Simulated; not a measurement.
### Question
NiO (nearly rock salt, R-3m) is relaxed with r²SCAN (plane waves, PAW). What lattice parameters of the conventional cell result?

### Answer
a = 2.949 Å, c = 7.194 Å.

These are the values of the symmetrised cell.

### Question
Is it a metal or does it have a gap at this level?

### Answer
A gap of 2.39 eV, indirect.

The cell lies within 0.08 Å of space group Fm-3m (rock salt), so the lower symmetry may be a remainder of the relaxation or due to the spin order. Symmetry was held in the r²SCAN relaxation, as lowered by the spin order. Spin order of the final state: antiferromagnetic, chosen from 3 collinear starts compared on coarse meshes (ties went to the first, and starts can fall back to one state), not a proven ground state. Textbook magnetic order: antiferromagnetic. Other orbital occupations within this spin state were not tried. No Hubbard U is applied.

Potentials: the earlier of the program's two PAW sets. The files were generated under PBE; for other functionals the program regenerates the frozen cores, and for LDA and PBEsol the local potential too.
